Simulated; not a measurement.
The relaxed structure here is a generated cell of ZnCu2SnS4: the first start was made by a random draw of sites in a space group, and the end was not matched to a known phase here, so it may be hypothetical. Known forms of ZnCu2SnS4 include space group No. 82.

A relaxed structure of ZnCu₂SnS₄. Computed with PBEsol (plane waves to 420 eV, PAW, scalar-relativistic).

```xyz
8
Lattice="7.6539 0.0000 0.0000 0.0000 4.7366 2.5779 0.0000 -4.7366 2.5779" Properties=species:S:1:pos:R:3 pbc="T T T"
Cu     0.0000     0.0000     1.8269
Cu     3.8270     0.0000     2.2313
S      0.0000    -2.0933     1.2497
S      0.0000     2.0933     1.2497
S      5.6821     0.0000     3.3710
S      1.9718     0.0000     3.3710
Sn     3.8270     0.0000     4.9739
Zn     0.0000     0.0000     4.6344
```

Find the space group and the Wyckoff positions (tolerance 0.01 Å).

Space group Amm2 (No. 38); a = 7.654 Å, b = 9.473 Å, c = 5.156 Å, α = β = γ = 90.00°

```tsv
atom	site	symmetry	x	y	z
Cu	2a	mm2	0.0000	0.0000	0.6457
Cu	2b	mm2	0.5000	0.5000	0.0672
S	4d	m..	0.0000	0.2790	0.2576
S	4c	.m.	0.2576	0.0000	0.3462
Sn	2b	mm2	0.5000	0.5000	0.5353
Zn	2a	mm2	0.0000	0.0000	0.1011
```

Give the shortest distances between elements (the closest pairs, up to four, under 3.6 Å).

Cu–S 2.17 Å; S–Zn 2.34 Å; Cu–Zn 2.35 Å; Cu–Sn 2.41 Å.

```json
{
 "volume_per_atom": "23.36 Å³",
 "band_gap": "zero (metallic)",
 "Density of states at the Fermi level": "about 0.23 states/eV/atom (0.05 eV Fermi–Dirac broadening, 6×10×10 k-mesh)"
}
```

No spin polarisation in the result.

The run could not lose the symmetry of its start: the end is stationary, and may be a saddle point rather than a minimum.
